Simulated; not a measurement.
WC-type CmSe

Level of theory: DFT, LDA, scalar-relativistic, collinear spin; plane waves to 420 eV with PAW datasets, Γ-centred 10×10×8 mesh, 0.05 eV Gaussian smearing. The datasets are the program's generated set soft_2.

```yaml
crystal:
  lattice:
    - [3.81167, 0.00000, 0.00000]
    - [-1.90583, 3.30100, 0.00000]
    - [0.00000, 0.00000, 3.78724]
  atoms:
    - { symbol: Cm, position: [0.00000, 0.00000, 0.00000] }
    - { symbol: Se, position: [0.66667, 0.33333, 0.50000] }
```

This is a trial structure: such lanthanide and actinide compounds mostly take the rock-salt structure.

Magnetic state: ferromagnetic, site spin moments Cm 6.71 μB.

The run above is the reference. The same cell was run again with other input settings; several of them aren't fit for production, so the rows show the settings' effect and aren't properties of the material.

| keys changed | outcome | ΔE (meV/atom) | P (GPa) | gap on the mesh (eV) | cell moment (μB) | largest force component (eV/Å) | SCF iterations | rough core-seconds | new warnings |
| --- | --- | --- | --- | --- | --- | --- | --- | --- | --- |
| none (reference) | converged | 0.0 | 0.0 | metal | 7.34 | 0.000 | – | – | – |
| kpoints.mp_grid.grid: [10, 10, 8] → [8, 8, 6] | converged | -0.5 | 0.1 | metal | 7.45 | 0.000 | 13 | 25 | – |
| hamiltonian.hubbard: {"sites": [{"species": "Cm", "l": "f", "u_eff": 6.0}], "double_counting": "fll"} | converged | – | 2.8 | metal | 7.74 | 0.000 | 10 | 50 | filled band counts differ across k points |
| kpoints.mp_grid.grid: [10, 10, 8] → [5, 5, 4] | converged | 2.8 | 0.2 | metal | 7.45 | 0.000 | 14 | 14 | – |
| scf.occupations.method: "gaussian" → "cold"; scf.occupations.width: 0.05 → 0.005; kpoints.mp_grid.grid: [10, 10, 8] → [8, 8, 6] | converged | -0.5 | 0.3 | metal | 7.53 | 0.000 | 14 | 30 | – |
| scf.occupations.width: 0.05 → null; scf.occupations.method: "gaussian" → "tetrahedron"; scf.n_extra_bands: 1; kpoints.mp_grid.shift: [0.5, 0.5, 0.5] | refused | – | – | – | – | – | 0 | 0.28 | – |
| hamiltonian.pseudopotentials: {"kind": "paw", "source": "jth"}; kpoints.mp_grid.shift: [0.5, 0.5, 0.5] | refused | – | – | – | – | – | 0 | 0.1 | – |
| scf.initial_density.chi_scale: 0.3 | converged | 0.0 | 0.0 | metal | 7.34 | 0.000 | 15 | 60 | – |

ΔE is the energy with the smearing extrapolated to zero. It is left out where the change alters the Hamiltonian or the spin treatment. The varied runs start from atomic densities (corrected by the program's trained start where that serves), with the default search for lower states unless a row changes it, while the reference went on from a saved state, so a magnet may end in another state whatever the setting.

- Message for «scf.occupations.width: 0.05 → null; scf.occupations.method: "gaussian" → "tetrahedron"; scf.n_extra_bands: 1; kpoints.mp_grid.shift: [0.5, 0.5, 0.5]»: inconsistent input (scf.n_extra_bands): n_bands = 18 cannot host the net starting moment |Σ_I m_I| = 7.0000 μB: with N_el = 34 the majority spin channel must hold (N_el + |M|)/2 = 20.5000 electrons at no more than one per band — at least 21 bands (18 bands cap the reachable moment at 2·n_bands − N_el = 2.0000 μB); …

Problem. What happens with these changes: basis.ecutrho_ratio: 4 → 6; scf.occupations.width: 0.05 → 0.1; hamiltonian.pseudopotentials: {"kind": "paw", "source": "jth"}?

Solution. outcome refused, SCF iterations 0, rough core-seconds 0.1.

1 further run (cut off, refused for memory, with changed atoms or starts, or in doubt) is left out.

Of the reference: Without a U the 5f levels of Cm lie too near the Fermi level, so their share of the states there, and what hangs on it, is overstated. Spin–orbit coupling, which matters for such heavy elements, is left out. The run wasn't fully tested for a lower electronic state. Site moments are of spin, integrated over atomic spheres. No antiparallel order was tried.
